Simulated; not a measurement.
Here is the system:

MgInGaO4:
```xyz
7
Lattice="1.6687 0.9634 8.4282 -1.6687 0.9634 8.4282 0.0000 -1.9269 8.4282" Properties=species:S:1:pos:R:3 pbc="T T T"
In     0.0000     0.0000    25.2337
Ga     0.0000     0.0000     5.3687
Mg     0.0000     0.0000    19.8331
O      0.0000     0.0000     3.4173
O      0.0000     0.0000    22.1533
O      0.0000     0.0000     7.2923
O      0.0000     0.0000    17.8400
```

This is the r²SCAN-relaxed structure.

Question: All from the unnamed program at the r²SCAN level (PAW), unless another level is named. Estimate the Bader charges.

Answer: In +1.96, Ga +1.97, Mg +1.74, O -1.59 to -1.31 e.

Space group R3m. The cell is a constructed one: a structure type filled with these elements; neither database checked (COD, Materials Project) lists it. Its standing as an ambient phase is unchecked. Symmetry was held in the r²SCAN relaxation; its stability against distortions is not shown here.

Potentials: the earlier of the program's two PAW sets. The files were generated under PBE; for other functionals the program regenerates the frozen cores, and for LDA and PBEsol the local potential too.
